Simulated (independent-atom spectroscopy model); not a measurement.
Electron-excited X-ray lines of Li₂TiGeO₅

Material: Li₂TiGeO₅, density 3.526 g/cm³ (from a DFT-relaxed cell). Calculated thin-foil intensities (RBEB ionisation, xraylib yields and rates) for an ideal detector. Only a fixed set of main lines is modelled (Kα, Kβ; from Sc Lℓ, Lη, Lα, Lβ1-4,6,15, Lγ1-3; from Gd Mα and Mβ, which are rough), and Siegbahn partners within 80 eV are merged at their weighted mean. Lines under 0.5 % are left out.

Conditions: 60 keV beam, spectrum up to 20 keV.

Peaks as energy (keV) (assignment, relative intensity): 0.395 (Ti Lℓ, 3.6), 0.401 (Ti Lη, 1.3), 0.452 (Ti Lα1,2, 8.9), 0.458 (Ti Lβ1, 3.3), 0.525 (O Kα1,2, 100.0), 0.529 (Ti Lβ3,4, 1.2), 1.037 (Ge Lℓ, 1.8), 1.068 (Ge Lη, 0.70), 1.188 (Ge Lα1,2, 37.4), 1.219 (Ge Lβ1, 15.8), 1.291 (Ge Lβ3,4, 2.0), 4.509 (Ti Kα1,2, 33.0), 4.932 (Ti Kβ1,3, 4.3), 9.876 (Ge Kα1,2, 22.1), 10.980 (Ge Kβ1,3, 3.2).

Question: How do the shares of the listed intensity compare with the atomic fractions?

Answer: O: 41.9 % of the intensity, 55.6 % of the atoms; Ge: 34.8 % of the intensity, 11.1 % of the atoms; Ti: 23.3 % of the intensity, 11.1 % of the atoms. Ionisation cross sections and fluorescence yields differ from line to line. No peak is listed for Li (not excited, outside the range or under the cut).
